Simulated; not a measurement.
Zr:
```cif
data_Zr
_chemical_formula_sum 'Zr1'
_space_group_name_H-M_alt 'P 1'
_space_group_IT_number 1
_cell_length_a 3.09560
_cell_length_b 3.09560
_cell_length_c 3.09560
_cell_angle_alpha 109.471
_cell_angle_beta 109.471
_cell_angle_gamma 109.471
loop_
_space_group_symop_operation_xyz
  'x, y, z'
loop_
_atom_site_label
_atom_site_type_symbol
_atom_site_fract_x
_atom_site_fract_y
_atom_site_fract_z
_atom_site_occupancy
Zr1 Zr 0.00000 0.00000 0.00000 1
```

Relaxed with PBE.

Q: Which orbitals make up the states near the Fermi level at the PBE level (PAW)?

A: Within 0.5 eV of the Fermi level: Zr 4d 88 %, Zr 5s 6 %. Projections are on Löwdin-orthogonalised atomic valence shells; empty p or d shells of many metals are not among them.

Q: Tabulate the density of states.

A: States/eV per cell of 1 atom, in 0.25 eV bins, energy from the Fermi level.

```
E (eV)  total  Zr 4d  Zr 5s  Zr 4p
------  -----  -----  -----  -----
-5.50    0.00   0.00   0.00   0.00
-5.25    0.03   0.00   0.02   0.00
-5.00    0.06   0.00   0.05   0.00
-4.75    0.08   0.00   0.07   0.00
-4.50    0.10   0.00   0.08   0.00
-4.25    0.12   0.00   0.10   0.00
-4.00    0.14   0.01   0.12   0.00
-3.75    0.17   0.01   0.14   0.01
-3.50    0.20   0.03   0.16   0.01
-3.25    0.25   0.05   0.19   0.01
-3.00    0.34   0.10   0.23   0.01
-2.75    0.76   0.42   0.31   0.01
-2.50    0.96   0.63   0.29   0.02
-2.25    1.10   0.81   0.26   0.02
-2.00    1.30   1.04   0.23   0.02
-1.75    1.57   1.33   0.20   0.03
-1.50    0.97   0.86   0.08   0.01
-1.25    0.63   0.58   0.03   0.01
-1.00    0.48   0.45   0.01   0.01
-0.75    1.97   1.89   0.01   0.03
-0.50    2.17   2.08   0.03   0.02
-0.25    1.72   1.59   0.06   0.02
0.00     1.73   1.52   0.10   0.03
0.25     2.32   1.94   0.22   0.03
0.50     1.62   1.36   0.14   0.02
0.75     1.18   0.99   0.08   0.01
1.00     0.84   0.69   0.05   0.01
1.25     0.40   0.29   0.03   0.00
1.50     0.36   0.30   0.01   0.00
1.75     0.37   0.35   0.01   0.00
2.00     0.53   0.51   0.01   0.00
2.25     0.86   0.81   0.02   0.00
2.50     0.94   0.89   0.02   0.00
2.75     1.06   1.01   0.02   0.00
3.00     1.24   1.19   0.02   0.00
3.25     1.39   1.33   0.02   0.00
3.50     1.40   1.36   0.01   0.00
3.75     1.57   1.53   0.01   0.00
4.00     1.52   1.47   0.02   0.00
4.25     2.89   2.76   0.08   0.00
4.50     2.27   2.05   0.14   0.00
4.75     1.18   0.90   0.20   0.00
```

Space group Im-3m (bcc (W type)). This is a known high-temperature phase of the composition, computed here at zero pressure and temperature. The cell was relaxed with PBE under the symmetry of its start. At this level the phase is mechanically unstable. No spin polarisation was allowed. Spin–orbit coupling is left out wherever it is not named.

Potentials: the later of the program's two PAW sets.
